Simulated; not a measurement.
The calculation used an electronic-structure code, DFT PBE, scalar-relativistic, plane waves, PAW. Settings: cutoff 420 eV, Γ-centred meshes spaced at most about 0.3 Å⁻¹ (2π included), Gaussian smearing. No spin polarisation.

Formation energies are uncorrected and refer to the elements' standard structures at the same level. The references include crystalline Br and crystalline Hg.

All energies are static (0 K, no zero-point motion). Weakly bound directions are ill-defined at this level, which has no dispersion term (P-3m1, I4/mmm), and this can change margins and order among such cells. Spin–orbit coupling, which can matter for Hg, is left out. Kohn–Sham gaps at this level usually fall short of measured ones. The missing spin–orbit coupling can work the other way here. The reference form of Br is held partly by dispersion forces, which this level lacks.

The competitors are the elements and 2 reference phases of this chemical system (from databases or known types: HgBr, HgBr2), relaxed at the same level; other known phases may be missing.

Problem. Find a crystal containing Hg and Br that lies within 0.1 eV/atom of the hull of database phases or under it, with a gap near 1.2 eV.

Solution. HgBr, space group P-3m1 (No. 164), at -0.385 eV/atom against the elements, with a gap of 1.21 eV on its mesh. Around Hg lie 1 Hg at 2.66 Å and 3 Br at 2.87 Å; around Br lie 3 Hg at 2.87 Å.

```cif
data_structure
_symmetry_space_group_name_H-M 'P 1'
_symmetry_Int_Tables_number 1
_cell_length_a 4.1841
_cell_length_b 4.1841
_cell_length_c 9.6804
_cell_angle_alpha 90.000
_cell_angle_beta 90.000
_cell_angle_gamma 120.000
_cell_volume 146.77
loop_
_atom_site_label
_atom_site_type_symbol
_atom_site_fract_x
_atom_site_fract_y
_atom_site_fract_z
_atom_site_occupancy
Hg1 Hg 0.00000 0.00000 0.86275 1
Hg2 Hg 0.00000 0.00000 0.13725 1
Br1 Br 0.33333 0.66667 0.70331 1
Br2 Br 0.66667 0.33333 0.29669 1
```

The lowest competing phase:

```tsv
phase	space group	source	share of atoms	ΔE_f (eV/atom)
HgBr	I4/mmm (No. 139)	Materials Project	1.0000	-0.439
```

The candidate lies 54 meV/atom above it. The candidate matches no cell in the subsets of the Crystallography Open Database and the Materials Project at hand. It is metastable at best. Checks: phonons real on a 2×2×1 q mesh, imaginary between its points (to 12i cm⁻¹, which can come from the interpolation). Other answers may fit too; this one was computed.
